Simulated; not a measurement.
## Al3Si2I: a bulk modulus from differences

The structure comes from a generated guess, relaxed at this level; another structure or a mixture of phases may lie lower.

Computed with DFT PBE, scalar-relativistic, plane waves, PAW. Settings of the last relaxation (6-atom cell): 420 eV, 4×8×8 k points, Gaussian smearing of 0.10 eV, no spin polarisation.

Space group Amm2 (No. 38). a = 8.642 Å, b = 4.337 Å, c = 7.576 Å, α = 90.00°, β = 90.00°, γ = 90.00°
```tsv
atom	site	symmetry	x	y	z
Al	2a	mm2	0.0000	0.0000	0.2099
Al	4c	.m.	0.8093	0.5000	0.3746
Si	4c	.m.	0.1390	0.5000	0.0404
I	2b	mm2	0.5000	0.5000	0.2861
```

The cell was set to several volumes, with shape and atoms relaxed at each where symmetry leaves them free. Pressure is positive in compression, and energies count from the lowest row. No row has a gap on its mesh.

```csv
row,V (Å³/atom),P (GPa),ΔE (meV/atom)
1,20.822,7.61,60.2
2,21.532,?,?
3,22.242,3.21,13.4
4,22.952,1.48,3.1
5,23.662,0.00,0.0
6,24.371,-1.30,3.0
7,25.081,-2.39,11.3
8,26.028,-3.59,29.1
```

Problem. Find B = −V·ΔP/ΔV from rows 4 and 6 and from rows 1 and 3, and from the two its slope B′ and its value B0 at zero pressure.

Solution. Rows 4 and 6 give −(22.952 + 24.371)/2 × (-1.30 − (1.48))/(24.371 − 22.952) = 46.4 GPa at a mean pressure of 0.09 GPa. Rows 1 and 3 give −(20.822 + 22.242)/2 × (3.21 − (7.61))/(22.242 − 20.822) = 66.7 GPa at a mean pressure of 5.41 GPa. So B′ = (66.7 − 46.4)/(5.41 − (0.09)) = 3.82 and B0 = 46.4 − 3.82 × (0.09) = 46.1 GPa. A third-order Birch–Murnaghan fit to all the energies gives B0 = 45.9 GPa and B′ = 4.1.

Problem. Estimate the pressure and energy of row 2.

Solution. From row 5, V0 = 23.662 × (1 + (0.00)/46.1) = 23.662 Å³/atom. Murnaghan's form P = (B0/B′)·[(V0/V)^B′ − 1] gives (46.1/3.82) × [(23.662/21.532)^3.82 − 1] = 5.24 GPa; the computed pressure is 5.23 GPa, so the estimate is off by +0.01 GPa. The work of compression from row 3, with the mean of the two pressures, gives ΔE = 13.4 + (5.24 + 3.21)/2 × (22.242 − 21.532)/160.2 × 1000 = 32.1 meV/atom (1 eV/Å³ = 160.2 GPa); the computed value is 32.0 meV/atom.

Spin–orbit coupling, which can matter for I, is left out. All volumes keep the k mesh of the relaxed cell. Symmetry constrained the relaxation, so the result can be a saddle point.

Cost: 9 of the runs behind this (inputs of 6 atoms; 1 unconverged or failed) lasted 49 s to 2 min of wall time each (median 81 s), on one thread of Arm Neoverse V2. Among them: PBE fixed-volume relaxation (7 runs), 72 to 93 s each; PBE cell relaxation, 2 min. Launch command: `dft run input.yaml --threads 1 --pin off --max-ram 2560MiB --backend cpu --events-out ev --progress --plain --runs-dir out`. Each time covers all that its run computed. The hosts were shared, so the times are rough. The program was a development build.
